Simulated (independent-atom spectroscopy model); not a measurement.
**Ion backscattering of CsLi₂Cl₃**

Material: CsLi₂Cl₃, density 2.702 g/cm³ (from a DFT-relaxed cell). Simulated ion backscattering from a thin film (Rutherford cross sections with L'Ecuyer screening, mean atomic weights, no energy loss or resonances); ideal resolution, and atoms about as light as the ion give no peak.

Conditions: 2 MeV ⁴He ions, scattering angle 170°.

```
energy (keV)  assignment  relative intensity  kinematic factor  cross section (b/sr)
         147          Li                0.27            0.0733               0.00533
        1275          Cl                28.2            0.6375                 0.370
        1775          Cs               100.0            0.8873                  3.93
```
